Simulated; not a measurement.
A starting guess for Cu:

```yaml
crystal:
  lattice:
    - [0.00000, 1.80746, 1.80746]
    - [1.80746, 0.00000, 1.80746]
    - [1.80746, 1.80746, 0.00000]
  atoms:
    - { symbol: Cu, position: [0.00000, 0.00000, 0.00000] }
```

Question: What pressure does DFT-r²SCAN+D4 with PAW potentials find here?

Answer: -6.9 GPa.

Question: Cell and atoms are relaxed under the start's symmetry. What changes?

Answer: The volume shrinks by 4.4 % and the energy changes by -12 meV/atom; space group Fm-3m. Structure at the end of this relaxation, on a 16×16×16 k-mesh:
```yaml
crystal:
  lattice:
    - [0.00000, 1.78057, 1.78057]
    - [1.78057, 0.00000, 1.78057]
    - [1.78057, 1.78057, 0.00000]
  atoms:
    - { symbol: Cu, position: [0.00000, 0.00000, 0.00000] }
```

The r²SCAN+D4 relaxation kept the symmetry of its start. No spin polarisation was allowed. The pairwise dispersion correction was not fitted to metals.

Potentials: the later of the program's two PAW sets.
